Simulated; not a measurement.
**A decomposition energy, worked out: Ge5F**

These are results of DFT PBE, scalar-relativistic, plane waves, PAW, not measurements. Settings: cutoff 420 eV, Γ-centred meshes spaced at most about 0.3 Å⁻¹, and about 0.25 Å⁻¹ or finer for metals (2π included), Gaussian smearing. No spin polarisation.

Energies over the elements count from the elements' standard structures at the same level (F₂ as a molecule), with no fitted energy shifts.

These are static total energies at zero pressure. Weakly bound directions are ill-defined at this level, which has no dispersion term (GeF2 P2_12_12_1).

A trial structure of Ge5F (reached from: MgPt5 type (P-62m); relaxed: space group P-62m (No. 189), a = 5.085 Å, c = 4.774 Å) has a formation energy of -0.074 eV/atom. At its composition the lowest mixture among the elements and 5 reference phases computed alike (others may be missing) consists of these:

```
            phase   source  ΔE_f (eV/atom)
       Ge (solid)  element          -0.003
GeF2 (P2_12_12_1)      COD          -2.095
```

The lowest database cell of Ge (-0.003) lies slightly below the reference, hence the non-zero entry.

Task: Write the balanced decomposition and find its energy per atom, per formula unit and per mole of formula units.

Result: Balancing Ge and F gives 2 Ge5F → 9 Ge + GeF2. The left side holds 12 atoms, and the products take 9/12 (Ge) and 3/12 (GeF2) of them. The mixture therefore lies at 9/12 × (-0.003) + 3/12 × (-2.095) = -0.526 eV/atom. The reaction energy is -0.526 − (-0.074) = -0.452 eV/atom. Times 6 atoms that is -2.712 eV per Ge5F, and times 96.485 it is -262 kJ per mole of Ge5F. Decomposition is downhill, so the trial structure is unstable against this mixture.
